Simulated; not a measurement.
In plane-wave PAW PBE, TaGeO in the tetragonal phase (P4/nmm; Ta on 2c, Ge on 2a, O on 2c) relaxes to a = 3.434 Å, c = 6.945 Å. Its formation energy from the elements is -657 meV/atom, with no fitted shifts.

Electronic character: metallic (no gap).

The bulk modulus is 149 GPa.

The start of the workflow was typed in or built on a structure type; neither database checked (COD, Materials Project) lists it. Whether it is the stable phase at ambient conditions was not checked. Symmetry was held in the PBE relaxation; whether a distortion lowers the energy is not shown. No spin polarisation was allowed. The volume moved by -16 % from the start of the relaxation. The references are the lowest solids computed at this level, not always the standard phases (solids in place of the gases). Spin–orbit coupling is left out wherever it is not named.

Potentials: the earlier of the program's two PAW sets.
